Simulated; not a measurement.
## Trial inputs on ScNb

The reference input for the program (plane-wave DFT with PAW):

```yaml
crystal:
  lattice:
    - [3.0656443612, 0.0, 0.0]
    - [-1.5328221806, 2.6549258957, 0.0]
    - [0.0, 0.0, 5.072194]
  atoms:
    - { symbol: Sc, position: [0.0, 0.0, 0.0] }
    - { symbol: Nb, position: [0.33333333, 0.66666667, 0.5] }
basis:
  ecutwfc: 420
kpoints:
  mp_grid: { grid: [6, 6, 4] }
hamiltonian:
  xc: pbe
scf:
  occupations: { method: gaussian, width: 0.1 }
output:
  forces: true
  stress: true
  eigenvalues: true
```

Command:

```bash
dft run input.yaml --threads 1 --pin off --max-ram 1331MiB --backend cpu --events-out ev --progress --plain --runs-dir out
```

The run converges in 7 SCF iterations on 21 irreducible k-points: pressure -0.40 GPa, no gap.

Settings here are deliberately varied, not converged. Each trial's input is given as a difference from the reference's; energies are extrapolated to zero smearing where there is one, and pressure is positive in compression.

Trial 1:

```diff
 hamiltonian:
-  xc: pbe
+  xc: pbesol
 scf:
-  occupations: { method: gaussian, width: 0.1 }
+  occupations: { method: gaussian, width: 0.69 }
+  lower_state_search: standard
+  n_extra_bands: 8
```

The run converges in 6 SCF iterations on 21 irreducible k-points: pressure -3.21 GPa, no gap.

Trial 2:

```diff
 crystal:
   lattice:
-    - [3.065644361161, 0.0, 0.0]
-    - [-1.53282218058, 2.654925895734, 0.0]
-    - [0.0, 0.0, 5.072194]
+    - [3.065644361161, 0.0, 0.0]
+    - [-1.53282218058, 2.654925895734, 0.0]
+    - [1.53282218058, 2.654925895734, 0.0]
 kpoints:
-  mp_grid: { grid: [6, 6, 4] }
+  mp_grid: { kspacing: 0.41 }
 scf:
+  max_iter: 30
+  convergence: { dr2_threshold: "1e-9 eV" }
```

The program refuses the input:

```text
Error: invalid value for `crystal.lattice`: the lattice is degenerate (Ω = 0 Å³): its volume is under 1e-10 Å³
```

Next try, with these keys changed back:

```diff
 crystal:
   lattice:
-    - [3.0656443612, 0.0, 0.0]
-    - [-1.5328221806, 2.6549258957, 0.0]
-    - [1.53282218058, 2.654925895734, 0.0]
+    - [3.0656443612, 0.0, 0.0]
+    - [-1.5328221806, 2.6549258957, 0.0]
+    - [0.0, 0.0, 5.072194]
```

The run converges in 8 SCF iterations on 21 irreducible k-points: the reference's energy to 0.01 meV per atom, pressure -0.40 GPa, no gap. It warns that the SCF threshold is loose for the stress.

Trial 3 (atoms moved):

```diff
 crystal:
   atoms:
-    - { symbol: Sc, position: [0.0, 0.0, 0.0] }
-    - { symbol: Nb, position: [0.33333333, 0.66666667, 0.5] }
+    - { symbol: Sc, position: [-0.0158247474, -0.0061073313, 0.0013967681] }
+    - { symbol: Nb, position: [0.3442407521, 0.6827376732, 0.4996869923] }
 kpoints:
-  mp_grid: { grid: [6, 6, 4] }
+  mp_grid: { grid: [3, 3, 1] }
 scf:
+  max_iter: 80
+  convergence: { dr2_threshold: "1e-5 eV" }
+accuracy: high
```

The run converges in 6 SCF iterations on 5 irreducible k-points: energy 229 meV per atom below the reference, pressure -1.41 GPa, largest force 0.329 eV/Å, no gap. It warns that the SCF threshold is loose for the forces; that the SCF threshold is loose for the stress.

Trial 4:

```diff
 basis:
-  ecutwfc: 420
+  ecutwfc: 500
 kpoints:
-  mp_grid: { grid: [6, 6, 4] }
+  mp_grid: { grid: [3, 3, 1] }
 hamiltonian:
-  xc: pbe
+  xc: r2scan
+  hubbard: { sites: [{ species: Nb, l: d, u_eff: 3.1 }] }
 scf:
-  occupations: { method: gaussian, width: 0.1 }
+  occupations: { method: methfessel_paxton, width: 0.13 }
+  convergence: { dr2_threshold: "1e-13 eV" }
 output:
-  forces: true
+  forces: false
```

The run converges in 17 SCF iterations on 3 irreducible k-points: pressure -1.96 GPa, no gap. It warns that the count of filled bands differs between k-points. Under a U the state reached may not be the lowest.

Trial 5:

```diff
 basis:
-  ecutwfc: 420
+  ecutwfc: "34 Ry"
 hamiltonian:
-  xc: pbe
+  xc: lda
 scf:
+  convergence: { dr2_threshold: "1e-4 eV" }
 output:
-  forces: true
-  stress: true
+  forces: false
+  stress: false
```

The run converges in 6 SCF iterations on 21 irreducible k-points: no gap.

Trial 6 (one atom moved):

```diff
 crystal:
   atoms:
-    - { symbol: Nb, position: [0.33333333, 0.66666667, 0.5] }
+    - { symbol: Nb, position: [0.4274979201, 0.8549958403, 0.5] }
 basis:
-  ecutwfc: 420
+  ecutwfc: "42 Ry"
 kpoints:
-  mp_grid: { grid: [6, 6, 4] }
+  mp_grid: { grid: [3, 3, 1] }
 hamiltonian:
-  xc: pbe
+  xc: blyp
+relax:
+  adjacent_minimum: "off"
+  f_tol: 0.06
+  max_steps: 10
```

The relaxation ends after 5 steps and 30 SCF iterations, 192 meV per atom in free energy under its start, at 20.64 Å³/atom: pressure 1.71 GPa, largest force 0.005 eV/Å, no gap. It warns that the SCF threshold is loose for the stress. Forces of BLYP on these PAW sets can be off by 10 %.

Wall times with 2 atoms in the input, where recorded: LDA single point, 2.4 s; PBE single point (3 runs), 1.8 to 4.7 s each; PBEsol single point, 3.3 s; BLYP relaxation, 6.9 s; r2SCAN+U single point, 7 s. They ran on one thread (processor not recorded). This isn't a like-for-like benchmark. The program was a development build.
